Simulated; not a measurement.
LaCuSeO in space group P4/nmm (No. 129; La on 2c, Cu on 2b, Se on 2c, O on 2a), PBEsol (plane waves, PAW). The conduction-band minimum lies at Γ, with 1 equivalent valley. Second derivatives d²E/dk² of the lowest band at one valley (eV·Å²), along Cartesian directions:

| direction | d²E/dk² |
|---|---|
| [100] | 19.42 |
| [010] | 19.42 |
| [001] | 1.587 |
| [110] | 19.45 |
| [101] | 10.52 |
| [011] | 10.52 |

Question: Find the principal effective masses, the density-of-states mass and the conductivity mass.

Answer: Off-diagonal terms follow from H_xy = H[110] − (H_xx + H_yy)/2, and m*/mₑ = 7.620 eV·Å² over each eigenvalue: 0.39, 0.39, 4.8. One valley's DOS mass (m₁m₂m₃)^(1/3) = 0.90, conductivity mass 3/(Σ 1/mᵢ) = 0.57 mₑ.

Question: What effective density of states Nc follows at 300 K for parabolic valleys?

Answer: Nc = 2.509e19 × 1 × (0.90)^(3/2) ≈ 2.1e19 cm⁻³.

The first step of the workflow began from a Materials Project structure, measured or hypothetical; the Crystallography Open Database files this formula in space group No. 129, but the cells were not matched. Its standing as an ambient phase is unchecked. Symmetry was held in the PBEsol relaxation; whether a distortion lowers the energy is not shown. The run is not spin-polarised. No Hubbard U is applied. Scalar-relativistic: spin–orbit coupling is off unless named, which matters more the heavier the elements.

Potentials: the later of the program's two PAW sets.

Edges and masses are those of Kohn–Sham bands, whose gap is no quasiparticle gap.
